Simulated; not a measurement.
In$_{2}$O$_{3}$ (bixbyite, Ia-3) at seven volumes, the unnamed program at the PBEsol level (PAW), atoms relaxed in a fixed cubic cell at each. One row is withheld.

```
V (Å³/atom)  P (GPa)  gap on the k-mesh (eV)
-----------  -------  ----------------------
11.937         18.77                    1.56
12.330         11.42                    1.38
12.724          5.22                    1.20
13.117          0.00                    1.04
13.511         -4.38                    0.89
13.904         -8.04                    0.74
14.298             ?                       ?
```

Fit the shown pressures and predict the withheld one.

Third-order Birch–Murnaghan: P = (3/2)B₀(x^(7/2) − x^(5/2))[1 + (3/4)(B′ − 4)(x − 1)] with x = (V₀/V)^(2/3). Least squares on the six rows gives V₀ = 13.118 Å³/atom, B₀ = 158.9 GPa, B′ = 4.76. At V = 14.298, x = 0.9442 and P = -11.16 GPa. The run itself gave -11.08 GPa.

Do the same for the gap.

A parabola in y = ln(V/V₀) gives E_g = 1.04 + (-5.3)y + (3)y² eV; at y = 0.0861 that is 0.61 eV. The run gave 0.61 eV.

Symmetry was held in the PBEsol relaxation. Spin–orbit coupling is left out wherever it is not named.

Potentials: the later of the program's two PAW sets.
